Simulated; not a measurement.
Hg₂O in space group Pn-3m (No. 224; O on 2a, Hg on 4b), a = 5.174 Å, b = 5.174 Å, c = 5.174 Å, α = 90.00°, β = 90.00°, γ = 90.00°.

Relaxed with r²SCAN.

Q: Tabulate the valence density and the electron localisation function along the shortest O–Hg contact (2.24 Å), DFT-r²SCAN with PAW potentials.

A: 

| distance from O (Å) | density (e/Å³) | ELF |
|---|---|---|
| 0.22 | 6.99 | 0.55 |
| 0.34 | 5.35 | 0.70 |
| 0.45 | 3.66 | 0.79 |
| 0.56 | 2.29 | 0.82 |
| 0.67 | 1.39 | 0.79 |
| 0.78 | 0.89 | 0.66 |
| 0.90 | 0.63 | 0.40 |
| 1.01 | 0.53 | 0.22 |
| 1.12 | 0.57 | 0.18 |
| 1.23 | 0.76 | 0.23 |
| 1.34 | 1.32 | 0.32 |
| 1.46 | 2.54 | 0.40 |
| 1.57 | 4.39 | 0.45 |
| 1.68 | 6.74 | 0.49 |
| 1.79 | 9.43 | 0.54 |
| 1.90 | 12.21 | 0.62 |
| 2.02 | 14.79 | 0.72 |

The density is the valence pseudo-density with augmentation charge, so density and ELF within about 1 Å of a nucleus are not all-electron values.

The start of the workflow was typed in or built on a structure type; neither database checked (COD, Materials Project) lists it. Its standing as an ambient phase is unchecked. The r²SCAN relaxation kept the symmetry of its start; whether a distortion lowers the energy is not shown. Spin–orbit coupling is left out wherever it is not named.

Potentials: the earlier of the program's two PAW sets. The files were generated under PBE; for other functionals the program regenerates the frozen cores, and for LDA and PBEsol the local potential too.
